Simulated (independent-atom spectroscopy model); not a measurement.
**FeNi₂S₄: calculated X-ray and electron spectroscopy data**

Density 4.724 g/cm³ (from a cell in the Crystallography Open Database); formula mass 302 g/mol; mass fractions Fe 18.5 %, Ni 38.9 %, S 42.5 %.

**Photon attenuation.** Computed as the mass-weighted sum of elemental attenuation coefficients from the Elam tables.

```csv
hν (keV),μ/ρ (cm²/g),half-value layer (mm),photo (%),coherent (%),incoherent (%)
2.82,1104,0.00133,99.7,0.3,0.0
10,134.3,0.0109,99.1,0.8,0.1
20,20.15,0.0728,97.2,2.2,0.6
40,2.883,0.509,89.7,5.4,4.9
68.9,0.7042,2.08,71.0,8.8,20.2
100,0.3276,4.48,48.7,9.8,41.6
107,0.2924,5.02,44.3,9.7,46.0
150,0.1864,7.87,24.5,8.1,67.3
300,0.1117,13.1,5.1,3.6,91.3
661.7,0.07605,19.3,0.9,1.1,98.0
```

**X-ray optical constants.** With n = 1 − δ + iβ, δ and β are computed by summing Henke factors over the formula unit; they are rough near edges. The attenuation length counts photoabsorption alone, and no critical angle is given where β exceeds 0.3 δ.

```csv
hν (eV),δ,β,attenuation length (μm),critical angle (°)
277,7.637e-03,5.320e-03,0.0669,–
278,7.612e-03,5.270e-03,0.0673,–
676.8,1.477e-03,3.183e-04,0.458,3.11
1253.6,5.618e-04,1.521e-04,0.518,1.92
1450,4.291e-04,9.152e-05,0.744,1.68
6830,1.975e-05,6.855e-07,21.1,0.360
10800,8.173e-06,4.687e-07,19.5,0.232
12398.4,6.234e-06,2.808e-07,28.3,0.202
17479.3,3.142e-06,7.629e-08,74.0,0.144
22162.9,1.951e-06,3.045e-08,146,0.113
```

The total electron density is 1.38 per Å³.

**Core-loss edges.** Calculated core-loss signals from Born partial cross sections, each subshell integrated from its own tabulated edge; fine structure, white lines and giant resonances are missing. Listed are K, p, d and f edges from 35 to 3200 eV; where a pair is split by more than 0.35 of the window only the lower edge is given, and overlap of windows is ignored.

Conditions: 200 keV beam, collection semi-angle 50 mrad, window 100 eV.

```tsv
edge (eV)	assignment	relative intensity	cross section (b)
53	Fe M2,3	22.8	48700
66	Ni M2,3	33.0	35300
162	S L2,3	100.0	53400
707	Fe L2,3	1.8	3830
853	Ni L2,3	2.4	2580
2472	S K	0.13	70.7
```

**Photoelectron survey.** Simulated without chemical shifts from Dirac-Slater cross sections, dipole angular factors and TPP-2M paths; analyser transmission is flat. The TPP-2M gap parameter is set to 0, which shortens the paths if the solid is an insulator. At this photon energy non-dipole terms are ignored and TPP-2M is extrapolated. Listed are full shells bound by more than 14 eV, with kinetic energy above 150 eV and area above 1 % of the strongest (a doublet is listed only if both partners pass the cuts on binding and kinetic energy, and then whole if its stronger partner passes 1 %); Auger lines and the 2s levels of N, O and F are left out, and shallow levels are bands in real solids.

Conditions: photon energy 9251.7 eV, 45° between source and analyser.

```
binding energy (eV)  assignment  relative intensity
               52.7       Fe 3p                 1.2
               66.2    Ni 3p3/2                 2.4
               68.0    Ni 3p1/2                 1.3
               91.3       Fe 3s                 1.9
              110.8       Ni 3s                 4.8
              162.5     S 2p3/2                 1.5
              163.6     S 2p1/2                0.76
              230.9        S 2s                 8.5
              706.8    Fe 2p3/2                 5.8
              719.9    Fe 2p1/2                 3.1
              844.6       Fe 2s                12.2
              852.7    Ni 2p3/2                16.8
              870.0    Ni 2p1/2                 9.2
             1008.6       Ni 2s                30.6
             2472.0        S 1s               100.0
             7112.0       Fe 1s                54.6
             8333.0       Ni 1s                71.9
```
